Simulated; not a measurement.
BaZrO₃, in the lowest of the structures calculated here: Pm-3m (No. 221), cP5, cubic perovskite type; a = b = c = 4.227 Å, α = β = γ = 90.00°; Ba 1a (0.000, 0.000, 0.000); Zr 1b (0.500, 0.500, 0.500); O 3c (0.000, 0.500, 0.500). Method: PBE (plane waves to 420 eV, PAW, scalar-relativistic). Element references, the lowest calculated here: Ba (Im-3m), Zr (P6₃/mmc), O (C2/m, ferromagnetic, forced by one molecule a cell; α-O2 is antiferromagnetic); gases are represented by their molecular solids.

### Question
What is the computed formation energy of this Pm-3m form of BaZrO3 from the elements (PBE)?

### Answer
-3.28 eV/atom.

Static energies, no anion corrections, no zero-point energy. Values are rounded to 0.01 eV/atom. The compounds carry no spin polarisation.
